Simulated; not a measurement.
Problem. ScAs (rock salt, space group No. 225) is relaxed with PBE (plane waves, PAW). What lattice parameters of the conventional cell result?

Solution. a = 5.484 Å.

Problem. Is it a metal or does it have a gap at this level?

Solution. No gap at this level.

Space group Fm-3m (rock salt). The first step of the workflow began from a Materials Project structure, measured or hypothetical; the Crystallography Open Database files this formula in space group No. 225, but the cells were not matched. Its standing as an ambient phase is unchecked. The cell was relaxed with PBE under the symmetry of its start; its stability against distortions is not shown here. The run is not spin-polarised. Scalar-relativistic: spin–orbit coupling is off unless named, which matters more the heavier the elements.

Potentials: the later of the program's two PAW sets.
